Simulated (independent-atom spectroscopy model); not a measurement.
Calculated: angle-resolved photoelectron peak ratio of a uniform film on a substrate, with effective attenuation lengths from TPP-2M inelastic mean free paths (nominal band gaps) corrected for elastic scattering by the single-scattering albedo, Dirac-Hartree-Slater cross sections, magic-angle geometry in the dipole approximation. Angles are from the surface normal. Film Al₂O₃ (3.9 g/cm³) on SiC (3.21 g/cm³), photon energy 1486.7 eV, peaks O 1s (film) and C 1s (substrate).

Attenuation lengths: 2.07 nm for the film peak in the film, 2.52 nm for the substrate peak in the film and 2.32 nm in the substrate.

Question: The model is R = R∞·[1 − exp(−d/(L_f cos θ))]/exp(−d/(L_s cos θ)), with L_f and L_s the lengths of the film and substrate peaks in the film, and R∞ = 3.754 the ratio of the two bulk signals. How thick is the film?

| emission angle (°) | film/substrate ratio |
| --- | --- |
| 0 | 0.941 |
| 10 | 0.957 |
| 20 | 1.01 |
| 30 | 1.10 |
| 40 | 1.26 |
| 45 | 1.38 |
| 50 | 1.53 |
| 55 | 1.74 |

Answer: d = 0.48 nm. At normal emission 1 − exp(−d/L_f) = 0.207 and exp(−d/L_s) = 0.827, which gives R ≈ 0.941.
